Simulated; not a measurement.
AlSb (zinc blende, space group No. 216) at seven volumes, LDA in a plane-wave PAW code, scaled uniformly. One row is withheld.

| V (Å³/atom) | P (GPa) | gap on the k-mesh (eV) |
|---|---|---|
| 25.909 | 6.55 | 0.95 |
| 26.763 | ? | ? |
| 27.618 | 1.84 | 1.07 |
| 28.472 | 0.00 | 1.13 |
| 29.326 | -1.57 | 1.18 |
| 30.180 | -2.89 | 1.09 |
| 31.034 | -4.02 | 0.88 |

Question: Fit the shown pressures and predict the withheld one.

Answer: P = (3/2)B₀(x^(7/2) − x^(5/2))[1 + (3/4)(B′ − 4)(x − 1)] with x = (V₀/V)^(2/3). Least squares on the six rows gives V₀ = 28.471 Å³/atom, B₀ = 56.4 GPa, B′ = 4.41. At V = 26.763, x = 1.0421 and P = 4.00 GPa. The run itself gave 4.00 GPa.

Question: Do the same for the gap.

Answer: A parabola in y = ln(V/V₀) gives E_g = 1.15 + (-0.2)y + (-27)y² eV; at y = -0.0619 that is 1.06 eV. The run gave 1.01 eV, so one smooth curve does not hold; the edges may move to other bands or points.

Space group F-43m (zinc blende). Symmetry was held in the LDA relaxation; of distortions, only those at the zone centre were tested. Spin–orbit coupling is left out wherever it is not named.

Potentials: the later of the program's two PAW sets.
